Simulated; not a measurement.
A bilayer cut from bulk SnS2 (CdI2 type), in the bulk's stacking and in-plane cell, with 15 Å of vacuum. The upper layer (atoms 4 to 6) slides over the lower.

```yaml
crystal:
  lattice:
    - [3.62607, 0.00000, 0.00000]
    - [1.81304, 3.14027, 0.00000]
    - [0.00000, 0.00000, 23.52040]
  atoms:
    - { symbol: S, position: [0.66667, 0.66667, 0.31866] }
    - { symbol: Sn, position: [0.00000, 0.00000, 0.38146] }
    - { symbol: S, position: [0.33333, 0.33333, 0.44422] }
    - { symbol: S, position: [0.66667, 0.66667, 0.55578] }
    - { symbol: Sn, position: [0.00000, 0.00000, 0.61854] }
    - { symbol: S, position: [0.33333, 0.33333, 0.68134] }
```

In-plane vectors a = (3.626, 0.000) Å, b = (1.813, 3.140) Å, area 11.39 Å². The shift is s times the vector a (length 3.626 Å), so s = 1 restores the start. Atoms relax along the normal only. γ = [E(shift) − E(0)] / area.

Computed with PBEsol-D3(BJ) (plane waves to 420 eV, PAW, scalar-relativistic). k mesh 11×11×1 (Γ-centred), Fermi-Dirac smearing 0.05 eV. E is the zero-smearing estimate. SnS2 was relaxed with its symmetry unable to fall. The zero of γ is zero shift.

| s | γ (mJ/m²) |
|---|---|
| 0.000 | 0 |
| 0.083 | 16 |
| 0.167 | 54 |
| 0.250 | 91 |
| 0.333 | 119 |
| 0.417 | 136 |
| 0.500 | 141 |
| 0.583 | 136 |
| 0.667 | 119 |
| 0.750 | 91 |
| 0.833 | 54 |
| 0.917 | 16 |

Does γ have a local minimum between the ends of the line, and at which s?

No computed point is one.

By a periodic cubic spline through the points, what shear stress does the steepest rise of γ from s = 0 correspond to?

1.3 GPa. A slope of 1 mJ/m² per Å is 0.01 GPa.

(The slope of γ gives the shear force per area between the displaced halves; near zero shift its curvature is an elastic stiffness.)
